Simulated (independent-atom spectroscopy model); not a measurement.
Simulated ion backscattering from a thin film (Rutherford cross sections with L'Ecuyer screening, mean atomic weights, no energy loss or resonances); ideal resolution, and atoms about as light as the ion give no peak. Conditions: 0.3 MeV ¹H ions, scattering angle 170°.

Problem. Which composition gives this spectrum?

```csv
energy (keV),relative intensity
280.2,47.7
283.9,62.1
291.6,100.0
```

In this model the signal per atom, relative to the largest, is 0.238 for the peak at 280.2, 0.311 for the peak at 283.9, 1.00 for the peak at 291.6.

A. CeNiGe
B. Ce₁₁Ni₄Ge₆
C. CeNi₂Ge₂
D. Ce₂NiGe₃

Solution. C. Assignments: 280.2 Ni, 283.9 Ge, 291.6 Ce. Intensity over signal per atom gives Ni 47.7/0.238 ≈ 200, Ge 62.1/0.311 ≈ 200, Ce 100.0/1.00 ≈ 100, in the ratio 2 : 2 : 1.
